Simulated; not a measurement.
ZrB2 (MoSi2 or CaC2 type, I4/mmm) at seven volumes, PBEsol (plane waves, PAW), shape and atoms relaxed at each. One row is withheld.

| V (Å³/atom) | P (GPa) |
|---|---|
| 11.162 | ? |
| 11.530 | 10.45 |
| 11.898 | 4.85 |
| 12.266 | 0.00 |
| 12.634 | -4.19 |
| 13.002 | -7.85 |
| 13.370 | -11.01 |

Task: Fit the shown pressures and predict the withheld one.

Result: P = (3/2)B₀(x^(7/2) − x^(5/2))[1 + (3/4)(B′ − 4)(x − 1)] with x = (V₀/V)^(2/3). Least squares on the six rows gives V₀ = 12.266 Å³/atom, B₀ = 150 GPa, B′ = 3.76. At V = 11.162, x = 1.0649 and P = 16.89 GPa. The run itself gave 16.91 GPa.

The cell is a constructed one: a structure type filled with these elements; neither database checked (COD, Materials Project) lists it. It is not the phase usual at ambient conditions (space group No. 191). The cell was relaxed with PBEsol under the symmetry of its start; of distortions, only those at the zone centre were tested. The run is not spin-polarised.

Potentials: the earlier of the program's two PAW sets. The files were generated under PBE; for other functionals the program regenerates the frozen cores, and for LDA and PBEsol the local potential too.
